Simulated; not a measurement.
# Predicting B₀ from volume per atom

Computed values for 8 crystals follow; one value of B₀ is withheld.

Where the numbers come from: B₀: r²SCAN, Birch–Murnaghan fit of energy against volume; volume per atom: r²SCAN, relaxed cell.

Runs started from generated or typed cells of the structure named: NiGe; fcc Ni; hcp Hf; HgTe; NiSi; fcc Au; FeSi; NiSi2. Magnetic states: fcc Ni ferromagnetic, the lowest of the collinear orders tried; FeSi ferromagnetic, the lowest of the collinear orders tried, though real FeSi is a narrow-gap semiconductor without magnetic order, so its row describes the functional's magnetic state. Functionals of the SCAN family are commonly reported to give itinerant 3d magnets too large moments. Run without spin polarisation: NiGe, NiSi, NiSi2. Spin–orbit coupling is left out unless named.

```csv
crystal,V (Å³/atom),B₀ (GPa)
NiGe (Pnma),13.30,146
fcc Ni,10.52,216
hcp Hf,22.35,110
HgTe (zinc blende),35.50,40.1
NiSi (Pnma),11.90,178
fcc Au,17.53,153
FeSi (P2₁3),10.87,[?]
NiSi2 (Fm-3m),13.01,163
```

Q: Fit ln(B₀) = c + k × ln(volume per atom) by least squares to the 7 complete rows, with the units of the table, and predict the withheld value.

A: Logarithms (x, y): NiGe (2.588, 4.984); fcc Ni (2.353, 5.375); hcp Hf (3.107, 4.700); HgTe (3.570, 3.691); NiSi (2.477, 5.182); fcc Au (2.864, 5.030); NiSi2 (2.566, 5.094). Means: x̄ = 2.789, ȳ = 4.865. Sums of products about the means: Sxx = 1.094, Sxy = −1.353. Slope k = −1.353/1.094 = −1.24; intercept c = 4.865 − (−1.24) × 2.789 = 8.323; r² = 0.90. For FeSi, x = 2.386, so y = 8.323 + (−1.24) × 2.386 = 5.364 and B₀ = e^(5.364) = 214 GPa.

Check against the run. The calculation gives 218 GPa, 2 % above the estimate. The fitted rows scatter by 19 % (standard error of the fit), so this miss is within the scatter, in the logarithm; the row farthest from the line is fcc Au. The usual reason for the trend: a modulus is an energy per volume, so compact lattices are stiff. The line is a summary of these rows, no law.

Where several phases of a formula are at hand, those over 0.1 eV/atom above the lowest were not drawn (by r²SCAN where it compared them, else by the largest value; a layered or molecular lowest phase counts only with a dispersion term); other phases could lie lower still. The rows are a sample with a lean to familiar crystals, kept because the fitted rows follow a line with r² over 0.75 in the expected sense, which many samples do not; the withheld row is never an end of the range of volumes. Limits of the draw: no layered crystals, B₀′ of 2 to 8; no unfamiliar magnets, and cubic perovskites only if shown or known to be stable. As a rule kept out of such tables: 4f compounds, cells found unstable in the tests at hand, cells close to a higher symmetry, and runs set to a pressure or over 12 % in volume from the crystal's fullest run.
